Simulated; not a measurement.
## Hf2C: balancing the decomposition

These are results of DFT PBE, scalar-relativistic, plane waves, PAW, not measurements. Settings: cutoff 420 eV, Γ-centred meshes spaced at most about 0.3 Å⁻¹, and about 0.25 Å⁻¹ or finer for metals (2π included), Gaussian smearing. No spin polarisation.

Energies over the elements count from the elements' standard structures at the same level, with no fitted energy shifts.

These are static total energies at zero pressure. These runs have no spin–orbit coupling, which can matter for Hf. The reference form of C is held partly by dispersion forces, which this level lacks.

A trial structure of Hf2C (reached from: Te2Mo type (P6_3/mmc); relaxed: space group P6_3/mmc (No. 194), a = 3.248 Å, c = 11.027 Å) has a formation energy of -0.087 eV/atom. At its composition the lowest mixture among the elements and 1 reference phase computed alike (others may be missing) consists of these:

```csv
phase,source,ΔE_f (eV/atom)
Hf (solid),element,-0.001
HfC (Fm-3m),COD,-0.918
```

The lowest database cell of Hf (-0.001) lies slightly below the reference, hence the non-zero entry.

Problem. Write the balanced decomposition and find its energy per atom, per formula unit and per mole of formula units.

Solution. Balancing Hf and C gives Hf2C → Hf + HfC. The left side holds 3 atoms, and the products take 1/3 (Hf) and 2/3 (HfC) of them. The mixture therefore lies at 1/3 × (-0.001) + 2/3 × (-0.918) = -0.612 eV/atom. The reaction energy is -0.612 − (-0.087) = -0.525 eV/atom. Times 3 atoms that is -1.575 eV per Hf2C, and times 96.485 it is -152 kJ per mole of Hf2C. Decomposition is downhill, so the trial structure is unstable against this mixture.
